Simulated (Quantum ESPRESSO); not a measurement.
```xyz
9
Lattice="4.0256 -4.2408 0.0000 4.0256 4.2408 0.0000 -0.9617 0.0000 3.5760" Properties=species:S:1:pos:R:3 pbc="T T T"
Mg     0.0000     0.0000     0.0000
H      2.4789    -1.6072     3.0436
H      4.6106     1.6072     0.5324
H      4.6106    -1.6072     0.5324
H      2.4789     1.6072     3.0436
Cl     5.8576     0.0000     1.3679
Cl     1.2319     0.0000     2.2081
O      4.0256    -2.2359     0.0000
O      4.0256     2.2359     0.0000
```
The cell was made here from a computed Materials Project entry: O8 and its equivalents moved by 0.04 Å along (0.00, -1.00, 0.00), space group kept. The parent is MgH4(ClO)2 in C2/m; whether this form has been observed was not checked. Stability against distortions was not tested.

A lattice sum over point charges, one formal value an element (Mg +2, H +1, Cl -1, O -2), with no Sternheimer factor, costs far less than a self-consistent run. Taken along the main axis of each site's self-consistent tensor, it gives:

```csv
site,"V along that axis, point charges (a.u.)"
Mg (atom 1),-0.077
"H (atoms 2, 3, 4, 5)",-0.548
"O (atoms 8, 9)",-0.313
```

Question: How do the values of the PAW reconstruction of the field gradient on a scalar-relativistic PBE ground state (a modified build of Quantum ESPRESSO, JTH datasets) compare?

Answer: 
| site | Vzz, PAW (a.u.) | PAW over point charges |
|---|---|---|
| Mg | -0.294 | 3.8 |
| H | 0.299 | -0.5 |
| O | -1.634 | 5.2 |
Along that axis the sign differs on H.  Cores are frozen. Against all-electron runs on small test molecules, this scheme's |Vzz| missed by −3 to +1 % on H, −3 to −9 % on Cl, −2 to +6 % on O. Mg had no test against all-electron runs. Where η passes 0.9 the sign of Vzz means little.
